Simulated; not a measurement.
Input:

Input:
```yaml
crystal:
  lattice:
    - [4.0335190219, 0.0, 0.0]
    - [0.0, 4.0335190219, 0.0]
    - [0.0, 0.0, 5.0049460367]
  atoms:
    - { symbol: Pb, position: [0.5, 0.0, 0.2373163782] }
    - { symbol: Pb, position: [0.0, 0.5, 0.7626836218] }
    - { symbol: O, position: [0.5, 0.5, 0.0] }
    - { symbol: O, position: [0.0, 0.0, 0.0] }
kpoints:
  mp_grid: { grid: [7, 7, 6] }
basis: { xc_grid: 2 }
hamiltonian:
  xc: pbe
  dispersion: d3bj
  pseudopotentials: { kind: paw }
scf:
  occupations: { method: gaussian, width: 0.01 }
relax:
  f_tol: 0.01
  max_steps: 60
  cell: { stress_tol: 0.008 }
output: { eigenvalues: true }
```

Output (shortened):

```
Pseudopotential: Pb, paw, valence charge 14
Pseudopotential: O, paw, valence charge 6
Functional definition: PBE
Crystal: 4 atoms, lattice volume = 81.427 Å³
Basis set: ecut = 420 eV, 1593 PW (Γ), exchange–correlation on 54×54×72 points (8 copies of the dense FFT grid, shifted against one another)
Bands: 24, of which v1, the nominal top of the filled ones, is band 20 counted from 1 (19 counted from 0)
Symmetry: 16 space group operations
Space group: P4/nmm (ITA 129), of the structure as read, at distance tolerance 4.3e-5 Å
k-points: 40 of 294
SCF iter   1: F=—  HF=-24948.028910 eV  |F-HF|=—  |Δ(HF+E_count)|=         —  Δρ=1.52e-3  dr2=1.50e-3  ethr=1.77e-3  ⟨swp⟩=6.3  Hψ=4419  notcnv=0
preconditioner: auto → Resta (q_TF=auto, 2.423 Å⁻¹)
SCF iter   2: F=—  HF=-24948.030351 eV  |F-HF|=—  |Δ(HF+E_count)|=   1.44e-3  Δρ=7.29e-4  dr2=2.43e-4  ethr=3.76e-6  ⟨swp⟩=3.0  Hψ=2429  notcnv=0
SCF iter   3: F=—  HF=-24948.030513 eV  |F-HF|=—  |Δ(HF+E_count)|=   1.61e-4  Δρ=2.53e-4  dr2=3.77e-5  ethr=6.08e-7  ⟨swp⟩=2.0  Hψ=1747  notcnv=0
SCF iter   4: F=—  HF=-24948.030497 eV  |F-HF|=—  |Δ(HF+E_count)|=   1.53e-5  Δρ=1.10e-4  dr2=7.97e-6  ethr=9.41e-8  ⟨swp⟩=2.0  Hψ=1337  notcnv=0
SCF iter   5: F=—  HF=-24948.030499 eV  |F-HF|=—  |Δ(HF+E_count)|=   1.79e-6  Δρ=2.28e-5  dr2=5.19e-7  ethr=1.99e-8  ⟨swp⟩=2.0  Hψ=1230  notcnv=0
SCF iter   6: F=-24948.030500 eV  HF=-24948.030500 eV  |F-HF|=7.04e-8  |Δ(HF+E_count)|=   5.14e-7  Δρ=6.38e-6  dr2=5.39e-8  ethr=2.50e-10  ⟨swp⟩=6.3  Hψ=4523  notcnv=0
SCF 1 converged in 6 iterations: F = -24948.030500 eV  dr2 = 5.39e-8
relax step   1: F+E_penalty+E_count = -24948.03049978 eV  Δ(F+E_penalty+E_count) = +0.000e0 eV  max|allowed force component| = 7.135e-4 eV/Å  Δτ_max = 0.0000 Å  P = -0.015 GPa  Ω = 81.427 Å³  (6 SCF iters, dr2 threshold 1.00e-7 eV, accepted)
Crystal: 4 atoms, lattice volume = 81.328 Å³
iter 1 solved again at ethr=1.34e-8 eV; its pass at ethr=3.10e-3 eV (dr2=5.38e-6 eV) is discarded
SCF iter   1: F=—  HF=-24948.030740 eV  |F-HF|=—  |Δ(HF+E_count)|=         —  Δρ=9.29e-5  dr2=7.11e-6  ethr=1.34e-8  ⟨swp⟩=3.0  Hψ=6500  notcnv=0
preconditioner: auto → Resta (q_TF=auto, 2.424 Å⁻¹)
SCF iter   2: F=—  HF=-24948.030705 eV  |F-HF|=—  |Δ(HF+E_count)|=   3.47e-5  Δρ=4.67e-5  dr2=1.45e-6  ethr=1.34e-8  ⟨swp⟩=2.5  Hψ=1604  notcnv=0
SCF iter   3: F=—  HF=-24948.030703 eV  |F-HF|=—  |Δ(HF+E_count)|=   1.83e-6  Δρ=2.23e-5  dr2=3.08e-7  ethr=3.61e-9  ⟨swp⟩=2.2  Hψ=1601  notcnv=0
SCF iter   4: F=—  HF=-24948.030703 eV  |F-HF|=—  |Δ(HF+E_count)|=   1.47e-8  Δρ=8.53e-6  dr2=5.90e-8  ethr=7.70e-10  ⟨swp⟩=2.0  Hψ=1264  notcnv=0
SCF iter   5: F=—  HF=-24948.030703 eV  |F-HF|=—  |Δ(HF+E_count)|=   8.97e-9  Δρ=2.18e-6  dr2=3.96e-9  ethr=1.47e-10  ⟨swp⟩=2.0  Hψ=1193  notcnv=0
SCF iter   6: F=-24948.030703 eV  HF=-24948.030703 eV  |F-HF|=1.35e-10  |Δ(HF+E_count)|=   3.15e-9  Δρ=3.13e-7  dr2=8.34e-11  ethr=8.73e-12  ⟨swp⟩=5.2  Hψ=3596  notcnv=0
SCF 2 converged in 6 iterations: F = -24948.030703 eV  dr2 = 8.34e-11
relax step   2: F+E_penalty+E_count = -24948.03070308 eV  Δ(F+E_penalty+E_count) = -2.033e-4 eV  max|allowed force component| = 4.340e-3 eV/Å  Δτ_max = 0.0015 Å  P = -0.002 GPa  Ω = 81.328 Å³  energy of the carried Pulay correction = +1.914e-4 eV  (6 SCF …
Crystal: 4 atoms, lattice volume = 81.304 Å³
iter 1 solved again at ethr=5.93e-9 eV; its pass at ethr=3.10e-3 eV (dr2=2.37e-6 eV) is discarded
SCF iter   1: F=—  HF=-24948.030791 eV  |F-HF|=—  |Δ(HF+E_count)|=         —  Δρ=5.14e-5  dr2=1.43e-6  ethr=5.93e-9  ⟨swp⟩=3.0  Hψ=6383  notcnv=0
preconditioner: auto → Resta (q_TF=auto, 2.424 Å⁻¹)
SCF iter   2: F=—  HF=-24948.030757 eV  |F-HF|=—  |Δ(HF+E_count)|=   3.40e-5  Δρ=2.64e-5  dr2=3.71e-7  ethr=3.57e-9  ⟨swp⟩=2.4  Hψ=1436  notcnv=0
SCF iter   3: F=—  HF=-24948.030757 eV  |F-HF|=—  |Δ(HF+E_count)|=   5.81e-8  Δρ=1.36e-5  dr2=1.41e-7  ethr=9.28e-10  ⟨swp⟩=2.0  Hψ=1214  notcnv=0
SCF iter   4: F=—  HF=-24948.030757 eV  |F-HF|=—  |Δ(HF+E_count)|=   2.23e-8  Δρ=3.34e-6  dr2=8.33e-9  ethr=3.53e-10  ⟨swp⟩=2.0  Hψ=1213  notcnv=0
SCF iter   5: F=-24948.030757 eV  HF=-24948.030757 eV  |F-HF|=3.86e-10  |Δ(HF+E_count)|=   6.02e-9  Δρ=6.02e-7  dr2=1.92e-10  ethr=4.51e-12  ⟨swp⟩=5.6  Hψ=4076  notcnv=0
SCF 3 converged in 5 iterations: F = -24948.030757 eV  dr2 = 1.92e-10
relax step   3: F+E_penalty+E_count = -24948.03075673 eV  Δ(F+E_penalty+E_count) = -5.366e-5 eV  max|allowed force component| = 2.812e-3 eV/Å  Δτ_max = 0.0000 Å  P = +0.015 GPa  Ω = 81.304 Å³  energy of the carried Pulay correction = +2.402e-4 eV  (5 SCF …
Crystal: 4 atoms, lattice volume = 81.312 Å³
iter 1 solved again at ethr=4.39e-10 eV; its pass at ethr=3.10e-3 eV (dr2=1.76e-7 eV) is discarded
SCF iter   1: F=—  HF=-24948.030775 eV  |F-HF|=—  |Δ(HF+E_count)|=         —  Δρ=1.21e-5  dr2=1.11e-7  ethr=4.39e-10  ⟨swp⟩=3.3  Hψ=6322  notcnv=0
preconditioner: auto → Resta (q_TF=auto, 2.424 Å⁻¹)
SCF iter   2: F=—  HF=-24948.030741 eV  |F-HF|=—  |Δ(HF+E_count)|=   3.39e-5  Δρ=4.71e-6  dr2=3.65e-8  ethr=2.78e-10  ⟨swp⟩=2.0  Hψ=1760  notcnv=0
SCF iter   3: F=—  HF=-24948.030741 eV  |F-HF|=—  |Δ(HF+E_count)|=   5.24e-9  Δρ=3.36e-6  dr2=1.04e-8  ethr=9.12e-11  ⟨swp⟩=2.1  Hψ=1151  notcnv=0
SCF iter   4: F=-24948.030741 eV  HF=-24948.030741 eV  |F-HF|=3.60e-10  |Δ(HF+E_count)|=   1.16e-9  Δρ=7.43e-7  dr2=4.38e-10  ethr=1.62e-12  ⟨swp⟩=4.0  Hψ=4451  notcnv=0
SCF 4 converged in 4 iterations: F = -24948.030741 eV  dr2 = 4.38e-10
relax step   4: F+E_penalty+E_count = -24948.03074147 eV  Δ(F+E_penalty+E_count) = +1.527e-5 eV  max|allowed force component| = 4.839e-4 eV/Å  Δτ_max = 0.0001 Å  P = +0.004 GPa  Ω = 81.312 Å³  energy of the carried Pulay correction = +2.242e-4 eV  (4 SCF …
Crystal: 4 atoms, lattice volume = 81.312 Å³
iter 1 solved again at ethr=1.52e-7 eV; its pass at ethr=3.10e-3 eV (dr2=6.08e-5 eV) is discarded
SCF iter   1: F=—  HF=-24948.030616 eV  |F-HF|=—  |Δ(HF+E_count)|=         —  Δρ=9.40e-6  dr2=1.78e-8  ethr=1.52e-7  ⟨swp⟩=3.9  Hψ=7462  notcnv=0
preconditioner: auto → Resta (q_TF=auto, 2.424 Å⁻¹)
SCF iter   2: F=—  HF=-24948.030580 eV  |F-HF|=—  |Δ(HF+E_count)|=   3.58e-5  Δρ=5.54e-6  dr2=1.60e-8  ethr=4.44e-11  ⟨swp⟩=3.5  Hψ=2064  notcnv=0
SCF iter   3: F=—  HF=-24948.030580 eV  |F-HF|=—  |Δ(HF+E_count)|=  9.42e-10  Δρ=3.04e-6  dr2=1.29e-9  ethr=4.01e-11  ⟨swp⟩=2.0  Hψ=1179  notcnv=0
SCF iter   4: F=—  HF=-24948.030580 eV  |F-HF|=—  |Δ(HF+E_count)|=   4.53e-9  Δρ=8.03e-7  dr2=5.77e-10  ethr=3.22e-12  ⟨swp⟩=2.0  Hψ=1761  notcnv=0
SCF iter   5: F=—  HF=-24948.030580 eV  |F-HF|=—  |Δ(HF+E_count)|=  8.00e-11  Δρ=2.32e-7  dr2=5.48e-11  ethr=1.44e-12  ⟨swp⟩=2.0  Hψ=1134  notcnv=0
SCF iter   6: F=—  HF=-24948.030580 eV  |F-HF|=—  |Δ(HF+E_count)|=  1.09e-11  Δρ=5.97e-8  dr2=3.37e-12  ethr=1.00e-12  ⟨swp⟩=1.0  Hψ=960  notcnv=0
SCF iter   7: F=—  HF=-24948.030580 eV  |F-HF|=—  |Δ(HF+E_count)|=    0.00e0  Δρ=4.32e-8  dr2=1.67e-12  ethr=1.00e-12  ⟨swp⟩=6.1  Hψ=3989  notcnv=0
SCF iter   8: F=-24948.030580 eV  HF=-24948.030580 eV  |F-HF|=1.82e-11  |Δ(HF+E_count)|=  1.09e-11  Δρ=1.52e-8  dr2=2.11e-13  ethr=1.00e-12  ⟨swp⟩=5.5  Hψ=3563  notcnv=0
SCF 5 converged in 8 iterations: F = -24948.030580 eV  dr2 = 2.11e-13
relax step   5: F+E_penalty+E_count = -24948.03057977 eV  Δ(F+E_penalty+E_count) = +1.617e-4 eV  max|allowed force component| = 5.066e-4 eV/Å  Δτ_max = 0.0000 Å  P = -0.001 GPa  Ω = 81.312 Å³  stress off target by 6.90e-3 GPa  SCF on the basis re-selected at …
basis re-selected at this cell: Δ(F+E_penalty+E_count) = +1.617e-4 eV, ΔP = -0.004 GPa vs the last step
the relaxation is at rest under the 16 symmetry operations that the run kept from its start: a minimum is not shown …
dispersion: the relaxed geometry stands within reach of a switch of an atom's C6, across which e_disp changes (each atom's share, over what another start of …
SCF converged after 8 iterations
Free energy (F): -24948.030580 eV
Harris-Foulkes:  -24948.030580 eV  (|F-HF|=1.82e-11)
Internal energy: -24948.030580 eV  (E = F + TS)
E sigma→0 (E₀):  -24948.030580 eV
Fermi energy:    8.907645 eV
--- Per-component energies (eV) ---
  E_band       = -114.168401
  E_kinetic    = 926.632280
  E_local      = -3130.050254  (includes V_loc(G=0)·N_el)
  E_nonlocal   = 798.140497
  E_hartree    = 1243.001627
  E_xc         = -588.354007
  E_vxc        = -452.241436  (∫ρ·V_xc dr)
  E_paw        = -21128.609005  (= ΣΔE_a)
  E_vpaw       = -742.657578  (= ΣTr[D̂ρ^β])
  E_aug_tail   = 0.004844  (compensation charges beyond the density's cutoff)
  E_ewald      = -3067.862719
  E_disp       = -0.933842  (pairwise vdW)
  E_smearing   =  0.000000  (= −TS)
  E_closure    = 0.000000  (closes the sum)
  Σ components = -24948.030580   (vs F -24948.030580, Δ=0.00e0)
  [band-id]    e_kinetic+e_local+e_nonlocal+2·e_hartree+e_vxc+e_vpaw+e_augmentation_tail = -114.168392   (vs E_band -114.168401, Δ=8.39e-6)
--- Forces (eV/Å), atoms counted from 1 ---
  atom   1  Pb     0.00000000     0.00000000     0.00050657
  atom   2  Pb     0.00000000     0.00000000    -0.00050657
  atom   3  O      0.00000000     0.00000000     0.00000000
  atom   4  O      0.00000000     0.00000000     0.00000000
  max |Σ_I F_I| component: 5.55e-17 eV/Å
--- Stress (GPa, compression-positive) ---
        0.002186       0.000000       0.000000
        0.000000       0.002186       0.000000
        0.000000       0.000000      -0.006900
  P = ⅓ Tr σ = -0.0008 GPa (-0.008 kbar)
--- Band table (eV; the first three rows and the last of 40) ---
  k-point 0: bands = ["-9.9246", "-9.4925", "-7.7930", "-7.7930", "-7.7399", "-7.7101", "-7.6541", "-7.5842", "-7.5842", "-7.5809", "-7.5572", "-6.2544", "1.2020", "1.5490", "4.0962", "4.0962", "6.6038", "6.6183", "6.6183", "8.1342", "10.5311", "13.7148", "13.7148", "13.7177"]
  k-point 1: bands = ["-9.9187", "-9.4884", "-7.7827", "-7.7827", "-7.7294", "-7.7182", "-7.6485", "-7.5967", "-7.5967", "-7.5843", "-7.5629", "-6.2511", "0.5055", "2.3995", "4.1359", "4.1359", "6.5920", "6.6123", "6.6123", "8.0226", "10.3295", "13.0794", "13.0794", "13.4483"]
  k-point 2: bands = ["-9.9069", "-9.4800", "-7.7565", "-7.7565", "-7.7345", "-7.7057", "-7.6340", "-7.6273", "-7.6273", "-7.5935", "-7.5775", "-6.2445", "-0.0567", "3.3363", "4.2181", "4.2181", "6.5689", "6.5990", "6.5990", "7.6623", "10.1220", "12.3961", "12.3961", "12.6827"]
  k-point 39: bands = ["-9.6255", "-9.6060", "-7.6934", "-7.6690", "-7.6496", "-7.6265", "-7.6226", "-7.6182", "-7.6122", "-7.6112", "-6.8114", "-6.7285", "0.2206", "0.3611", "4.2328", "4.5882", "6.0720", "6.2985", "7.0225", "7.2078", "11.6971", "11.8074", "12.3058", "13.1524"]
--- Relaxed structure (4 steps of the walk, 4 accepted, 1 SCFs on fresh bases) ---
  F+E_penalty+E_count = -24948.03057977 eV   max|allowed force component| = 5.066e-4 eV/Å   (the final SCF, on the basis selected at the relaxed cell)
  cell:  # Å, volume = 81.3123 Å³
    - [4.034155213115538, 0.0, 0.0]
    - [0.0, 4.034155213115538, 0.0]
    - [0.0, 0.0, 4.996326327570575]
  atoms:
    - { symbol: Pb, position: [0.5, 0.0, 0.23763261502581265] }
    - { symbol: Pb, position: [0.0, 0.5, 0.7623673849741875] }
    - { symbol: O, position: [0.5, 0.5, 0.0] }
    - { symbol: O, position: [0.0, 0.0, 0.0] }
```

Cost: around 22 core-seconds (rough) on shared cores.

Symmetry was held in the PBE+D3(BJ) relaxation. Spin–orbit coupling is left out wherever it is not named.

Potentials: the later of the program's two PAW sets.

The program is a plane-wave DFT code.
